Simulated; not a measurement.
Consider the following.

AlN:
```
AlN
1.0
    3.10664     0.00000     0.00000
   -1.55332     2.69043     0.00000
    0.00000     0.00000     4.97863
Al N
2 2
Direct
  0.66667   0.33333   0.00341
  0.33333   0.66667   0.50341
  0.66667   0.33333   0.62179
  0.33333   0.66667   0.12179
```

This is the r²SCAN-relaxed structure.

**Question.** All from r²SCAN in a plane-wave PAW code, unless another level is named. Estimate the Bader charges.

**Answer.** Al +2.49, N -2.49 e.

**Question.** Predict the largest static χ(2) component.

**Answer.** 7.3 pm/V.

Space group P6_3mc (wurtzite). Symmetry was held in the r²SCAN relaxation; phonons on a q-mesh show no instability.

Potentials: the later of the program's two PAW sets.
